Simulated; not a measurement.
**The K–I system**

These are results of an electronic-structure code, DFT PBE, scalar-relativistic, plane waves, PAW, not measurements. All cells share a 420 eV cutoff and Γ-centred k meshes spaced at most about 0.3 Å⁻¹ (about 0.25 or finer for metals, 2π included). No spin polarisation.

Formation energies are uncorrected and refer to the elements' standard structures at the same level.

Temperature and zero-point effects are left out. No dispersion correction is applied, so the spacing and binding between layers, chains or molecules are poorly described (KI3 P6_3/mmc). These runs have no spin–orbit coupling, which can matter for I. Kohn–Sham gaps at this level usually fall short of measured ones. The missing spin–orbit coupling can work the other way here. In K3I2 P-3m1, K2I3 P-3m1, KI2 P4/mmm an odd number of electrons in the primitive cell allows no gap without spin; a larger cell or a magnetic state could open one. A magnetic state wasn't ruled out in cells without spin, among them K3I2 P-3m1, K2I3 P-3m1, KI2 P4/mmm, KI3 P6_3/mmc. The reference form of I is held partly by dispersion forces, which this level lacks.

Database cells and invented structures were relaxed alike (other known phases may be missing); the table has the lowest at each composition (cells that fell apart into unbonded atoms are left out). The lowest database cell of K (-0.001) lies slightly below the reference, and the hull starts from that value.

| phase | lowest structure | reached from | V (Å³/atom) | ΔE_f (eV/atom) | above hull (eV/atom) | gap on mesh (eV) |
| --- | --- | --- | --- | --- | --- | --- |
| K3I2 | P-3m1 (No. 164) | anti-A-type sesquioxide type (P-3m1) | 53.9 | -1.160 | 0.043 | 0.00 |
| KI | Fm-3m (No. 225) | a cell as deposited in COD | 46.2 | -1.503 | 0.000 | 3.86 |
| K2I3 | P-3m1 (No. 164) | A-type sesquioxide type (P-3m1) | 46.9 | -1.033 | 0.169 | 0.00 |
| KI2 | P4/mmm (No. 123) | FeSi2 type (P4/mmm) | 48.4 | -0.963 | 0.039 | 0.00 |
| KI3 | P6_3/mmc (No. 194) | Ni3Sn (D0_19) type (P6_3/mmc) | 44.5 | -0.552 | 0.199 | 0.00 |

On the hull of the phases computed: KI.

KI2 in this cell would release 39 meV/atom by parting into 33.3 % I + 66.7 % KI (shares of atoms). K3I2 in this cell would release 43 meV/atom by parting into 20.0 % K + 80.0 % KI (shares of atoms). K2I3 in this cell would release 169 meV/atom by parting into 20.0 % I + 80.0 % KI (shares of atoms). Some candidate types were left out of the draw beforehand, so a known form may be missing.
